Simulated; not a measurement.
AlN (wurtzite, P6_3mc) at seven volumes, the unnamed program at the r²SCAN level (PAW), shape and atoms relaxed at each. One row is withheld.

```tsv
V (Å³/atom)	P (GPa)	gap on the k-mesh (eV)
9.467	23.65	5.71
9.779	14.61	5.43
10.091	6.79	5.15
10.403	0.01	4.88
10.715	-5.87	4.62
11.027	?	?
11.339	-15.34	4.13
```

Fit the shown pressures and predict the withheld one.

P = (3/2)B₀(x^(7/2) − x^(5/2))[1 + (3/4)(B′ − 4)(x − 1)] with x = (V₀/V)^(2/3). Least squares on the six rows gives V₀ = 10.404 Å³/atom, B₀ = 210 GPa, B′ = 3.78. At V = 11.027, x = 0.9620 and P = -10.94 GPa. The run itself gave -10.95 GPa.

Do the same for the gap.

A parabola in y = ln(V/V₀) gives E_g = 4.88 + (-8.8)y + (0)y² eV; at y = 0.0582 that is 4.37 eV. The run gave 4.37 eV.

Symmetry was held in the r²SCAN relaxation.

Potentials: the later of the program's two PAW sets.
